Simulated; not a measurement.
Q: ZrMo2 (cubic Laves (MgCu2 type), Fd-3m) is relaxed with r²SCAN (plane waves, PAW). What lattice parameters of the conventional cell result?

A: a = 7.595 Å.

The first step of the workflow began from a Materials Project structure, measured or hypothetical; the Crystallography Open Database files this formula in space group No. 227, but the cells were not matched. Whether it is the stable phase at ambient conditions was not checked. The cell was relaxed with r²SCAN under the symmetry of its start; its stability against distortions is not shown here. The run is not spin-polarised.

Potentials: the later of the program's two PAW sets.
